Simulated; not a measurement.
## How far is this SnPb2Se3 from the hull?

Level of theory: DFT PBE, scalar-relativistic, plane waves, PAW. All cells share a 420 eV cutoff and Γ-centred k meshes spaced at most about 0.3 Å⁻¹ (2π included). No spin polarisation.

The zero of energy is the elements' standard structures at the same level; no fitted shifts are applied. The references include grey tin.

These are static total energies at zero pressure. No dispersion correction is applied, so the spacing and binding between layers, chains or molecules are poorly described (SnSe Pnma). Spin–orbit coupling, which can matter for Pb, is left out. The reference form of Se is held partly by dispersion forces, which this level lacks.

The competitors are the elements and 6 reference phases of this chemical system (from databases or known types: PbSe, Sn3Pb, SnPb, SnPb3, SnSe, SnSe2), relaxed at the same level; other known phases may be missing.

The candidate was reached from: Sn and Pb ordered on rock salt sites.

```
Sn Pb Se
1.0
     4.36081    0.00000    0.00000
    -2.18040    3.77657    0.00000
     0.00000    0.00000   10.68836
Sn Pb Se
1 2 3
Direct
  0.00000 0.00000 0.00000
  0.33333 0.66667 0.66943
  0.66667 0.33333 0.33057
  0.66667 0.33333 0.83994
  0.00000 0.00000 0.50000
  0.33333 0.66667 0.16006
```

Question: Is it stable, and against what?

Answer: Too close to call. Its formation energy is -0.518 eV/atom. The lowest competing mixture at this composition is this:

```csv
phase,space group,source,share of atoms,ΔE_f (eV/atom)
PbSe,Fm-3m (No. 225),Materials Project,0.6667,-0.565
SnSe,Pnma (No. 62),Materials Project,0.3333,-0.438
```

The mixture lies at -0.523 eV/atom, and the candidate lies level with it within the noise. The candidate matches no cell in the subsets of the Crystallography Open Database and the Materials Project at hand.
